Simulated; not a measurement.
PbI2 (CdI2 type)

```
PbI2
1.0
    4.55992     0.00000     0.00000
   -2.27996     3.94900     0.00000
    0.00000     0.00000     7.05391
Pb I
1 2
Direct
  0.00000   0.00000   0.00000
  0.33333   0.66667   0.26672
  0.66667   0.33333   0.73328
```

E(V) scan at fixed shape, V₀ the volume above. The atoms relax within the cell's symmetry.

The numbers are results of r2SCAN+rVV10 (plane waves to 500 eV, PAW, scalar-relativistic), not measurements. k mesh 8×8×5 (Γ-centred), Fermi-Dirac smearing 0.05 eV. Energies are smeared free energies. Stress and pressure are positive under compression. With the shape held, the modulus is that of even scaling; a crystal free to change shape is softer. PbI2 was relaxed with its symmetry unable to fall. Spin-orbit coupling is left out, though I and Pb are heavy. ΔE is measured from the relaxed starting cell.

| V (Å³/atom) | ΔE (meV/atom) |
|---|---|
| 35.566 | withheld |
| 37.259 | 39.1 |
| 38.953 | 15.5 |
| 40.647 | 3.5 |
| 42.340 | 0.0 |
| 44.034 | 2.7 |
| 45.727 | 9.9 |
| 47.421 | 20.1 |
| 49.115 | 32.6 |

Question: Fit a third-order Birch-Murnaghan form (E₀, V₀, B₀, B₀′ free) to the given rows and predict ΔE at V = 35.566.

Answer: Least squares on the 8 given rows: ΔE = E₀ + (9V₀B₀/16)·y²·[2 + (B₀′ − 4)y], y = (V₀/V)^(2/3) − 1, with V₀ = 42.358 Å³/atom, B₀ = 14.50 GPa (160.2 GPa = 1 eV/Å³; the term in eV is multiplied by 1000), B₀′ = 7.07, E₀ = 0.00 meV/atom; root-mean-square residual 0.03 meV/atom. At 35.566 the fit gives 78.3 meV/atom; the calculation gives 78.5 meV/atom, so the extrapolation is off by -0.2 (-0.3 %). For the pressure the fit gives 4.62 GPa against the computed 4.62 GPa.

(A scan under strain: stresses follow from slopes of the energy per volume, elastic moduli from its curvatures.)
